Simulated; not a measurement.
Polymorphs of TaN, each relaxed with LDA in a plane-wave PAW code:

A: P-6m2
a = b = 2.907 Å, c = 2.852 Å, α = β = 90.00°, γ = 120.00°

```json
[
 {"atom": "Ta", "site": "1b", "symmetry": "-6m2", "x": "0.0000", "y": "0.0000", "z": "0.5000"},
 {"atom": "N", "site": "1e", "symmetry": "-6m2", "x": "0.6667", "y": "0.3333", "z": "0.0000"}
]
```

B: rock salt (Fm-3m)
a = b = c = 4.3476 Å, α = β = γ = 90.00°

| atom | site | symmetry | x | y | z |
|---|---|---|---|---|---|
| Ta | 4b | m-3m | 0.5000 | 0.5000 | 0.5000 |
| N | 4a | m-3m | 0.0000 | 0.0000 | 0.0000 |

Q: Order them by energy per atom at 0 K (lowest first) at the level LDA.

A: A (+0 meV/atom), B (+283 meV/atom)

Neither A nor B is the usual ambient phase: that is ε-TaN (hexagonal, CoSn type), which is not among these candidates. All cells were relaxed under the symmetry of their starts (and spin orders); stability against distortions was not tested throughout. Rows with no word on spin ran without spin polarisation. Scalar-relativistic: spin–orbit coupling is off unless named, which matters more the heavier the elements.

Energies hold the estimated change up to a 700 eV cutoff; steps of a few meV lie near the error of the meshes.

Potentials: the earlier of the program's two PAW sets. The files were generated under PBE; for other functionals the program regenerates the frozen cores, and for LDA and PBEsol the local potential too.
